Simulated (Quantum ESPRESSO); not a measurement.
```xyz
6
Lattice="-2.2028 2.2028 9.1674 2.2028 -2.2028 9.1674 2.2028 2.2028 -9.1674" Properties=species:S:1:pos:R:3 pbc="T T T"
K      0.0000     0.0000     6.1286
K      0.0000     0.0000    12.2062
Na     0.0000     0.0000     0.0000
Cl     0.0000     0.0000    15.4395
Cl     0.0000     0.0000     2.8952
Cl     0.0000     0.0000     9.1674
```
The cell comes from the Materials Project (a computed structure). It is K2NaCl3 in I4/mmm; whether this form has been observed was not checked. Stability against distortions was not tested.

A lattice sum over point charges, one formal value an element (K +1, Na +1, Cl -1), with no Sternheimer factor, costs far less than a self-consistent run. Taken along the main axis of each site's self-consistent tensor, it gives:

| site | V along that axis, point charges (a.u.) |
|---|---|
| Na (atom 3) | -0.004 |
| Cl1 (atoms 4, 5) | 0.001 |
| Cl2 (atom 6) | 0.003 |

Problem. How do the values of a PBE PAW density (pw.x of a modified build of Quantum ESPRESSO, JTH datasets) with the all-electron reconstruction of Petrilli and co-workers compare?

Solution. 
```tsv
site	Vzz, PAW (a.u.)	PAW over point charges
Na	-0.048	12
Cl1	0.141	–
Cl2	-0.235	–
```
  Cores are frozen. Against all-electron runs on small test molecules, this scheme's |Vzz| missed by −3 to −9 % on Cl. Na had no test against all-electron runs.
